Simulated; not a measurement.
**Hf4Te: balancing the decomposition**

These are results of DFT PBE, scalar-relativistic, plane waves, PAW, not measurements. All cells share a 420 eV cutoff and Γ-centred k meshes spaced at most about 0.3 Å⁻¹ (about 0.25 or finer for metals, 2π included). No spin polarisation.

Formation energies are uncorrected and refer to the elements' standard structures at the same level.

All energies are static (0 K, no zero-point motion). These runs have no spin–orbit coupling, which can matter for Hf and Te. The reference form of Te is held partly by dispersion forces, which this level lacks.

A trial structure of Hf4Te (reached from: PbF4 type (I4/mmm); relaxed: space group I4/mmm (No. 139), a = 5.446 Å, c = 8.468 Å) has a formation energy of 0.220 eV/atom. At its composition the lowest mixture among the elements and 7 reference phases computed alike (others may be missing) consists of these:

```tsv
phase	source	ΔE_f (eV/atom)
Hf (solid)	element	-0.001
Hf3Te2 (I4/mmm)	Materials Project	-0.601
```

The lowest database cell of Hf (-0.001) lies slightly below the reference, hence the non-zero entry.

Task: Write the balanced decomposition and find its energy per atom, per formula unit and per mole of formula units.

Result: Balancing Hf and Te gives 2 Hf4Te → 5 Hf + Hf3Te2. The left side holds 10 atoms, and the products take 5/10 (Hf) and 5/10 (Hf3Te2) of them. The mixture therefore lies at 5/10 × (-0.001) + 5/10 × (-0.601) = -0.301 eV/atom. The reaction energy is -0.301 − (0.220) = -0.521 eV/atom. Times 5 atoms that is -2.605 eV per Hf4Te, and times 96.485 it is -251 kJ per mole of Hf4Te. Decomposition is downhill, so the trial structure is unstable against this mixture.
